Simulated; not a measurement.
Pd (dhcp (α-La type), P6_3/mmc) at seven volumes, DFT-LDA with PAW potentials, shape and atoms relaxed at each. One row is withheld.

| V (Å³/atom) | P (GPa) |
|---|---|
| 12.898 | ? |
| 13.324 | 16.52 |
| 13.749 | 7.48 |
| 14.174 | 0.00 |
| 14.599 | -6.18 |
| 15.025 | -11.26 |
| 15.450 | -15.44 |

Q: Fit the shown pressures and predict the withheld one.

A: P = (3/2)B₀(x^(7/2) − x^(5/2))[1 + (3/4)(B′ − 4)(x − 1)] with x = (V₀/V)^(2/3). Least squares on the six rows gives V₀ = 14.174 Å³/atom, B₀ = 226 GPa, B′ = 5.41. At V = 12.898, x = 1.0649 and P = 27.52 GPa. The run itself gave 27.44 GPa.

The workflow started from a Materials Project entry (that database holds measured and hypothetical structures alike); the Crystallography Open Database copy checked does not list it. It is not the phase usual at ambient conditions (space group No. 225). The cell was relaxed with LDA under the symmetry of its start; its stability against distortions is not shown here. The workflow began spin-polarised and lost its moments.

Potentials: the later of the program's two PAW sets.
